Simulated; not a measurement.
Consider the following.

GdMg:
```yaml
crystal:
  lattice:
    - [3.83468, 0.00000, 0.00000]
    - [0.00000, 3.83468, 0.00000]
    - [0.00000, 0.00000, 3.83468]
  atoms:
    - { symbol: Gd, position: [0.50000, 0.50000, 0.50000] }
    - { symbol: Mg, position: [0.00000, 0.00000, 0.00000] }
```

This is the r²SCAN-relaxed structure. The run started spin-polarised and ended ferromagnetic.

Task: All from r²SCAN in a plane-wave PAW code, unless another level is named. Give the Young's modulus of a polycrystal without texture (Hill average).

Result: 54.5 GPa.

Task: What about the elastic constants (relaxed ions, GPa)?

Result: C11 = 51.5, C12 = 36.2, C44 = 40.9.

Space group Pm-3m (CsCl type). The first step of the workflow began from a Materials Project structure, measured or hypothetical; the Crystallography Open Database files this formula in space group No. 221, but the cells were not matched. Whether it is the stable phase at ambient conditions was not checked. The r²SCAN relaxation kept the symmetry of its start; its stability against distortions is not shown here. Spin order of the final state: ferromagnetic, chosen from 3 collinear starts compared on coarse meshes (ties went to the first, and starts can fall back to one state), not a proven ground state. The 4f shell is in the valence, and the state reached may lie above the lowest one. Other orbital occupations within this spin state were not tried. No Hubbard U is applied. As this level gives no gap, shear constants depend on the k-mesh and smearing (Fermi–Dirac, 0.1 eV here). Spin–orbit coupling is left out wherever it is not named.

Potentials: the later of the program's two PAW sets.
